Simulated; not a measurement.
Here is the system:

LiOsO3:
```cif
data_Li2O6Os2
_chemical_formula_sum 'Li2 Os2 O6'
_space_group_name_H-M_alt 'P 1'
_space_group_IT_number 1
_cell_length_a 5.28140
_cell_length_b 5.28140
_cell_length_c 5.28140
_cell_angle_alpha 56.957
_cell_angle_beta 56.957
_cell_angle_gamma 56.957
loop_
_space_group_symop_operation_xyz
  'x, y, z'
loop_
_atom_site_label
_atom_site_type_symbol
_atom_site_fract_x
_atom_site_fract_y
_atom_site_fract_z
_atom_site_occupancy
Li1 Li 0.71575 0.71575 0.71575 1
Li2 Li 0.21575 0.21575 0.21575 1
Os1 Os 0.49979 0.49979 0.49979 1
Os2 Os 0.99979 0.99979 0.99979 1
O1 O 0.37974 0.12127 0.75563 1
O2 O 0.75563 0.37974 0.12127 1
O3 O 0.12127 0.75563 0.37974 1
O4 O 0.25563 0.62127 0.87974 1
O5 O 0.87974 0.25563 0.62127 1
O6 O 0.62127 0.87974 0.25563 1
```
The run is spin-polarised.

This is the PBEsol-relaxed structure.

Problem. All from PBEsol in a plane-wave PAW code, unless another level is named. Give the magnetic order.

Solution. antiferromagnetic.

Space group R3c. The workflow started from a Materials Project entry (that database holds measured and hypothetical structures alike); the Crystallography Open Database copy checked does not list it. Whether it is the stable phase at ambient conditions was not checked. The cell was relaxed with PBEsol under the symmetry of its start, as lowered by the spin order; its stability against distortions is not shown here. Magnetic state: antiferromagnetic, chosen from 5 collinear starts compared on coarse meshes (ties went to the first, and starts can fall back to one state), not a proven ground state. No Hubbard U is applied. Spin–orbit coupling is left out wherever it is not named.

Potentials: the earlier of the program's two PAW sets. The files were generated under PBE; for other functionals the program regenerates the frozen cores, and for LDA and PBEsol the local potential too.
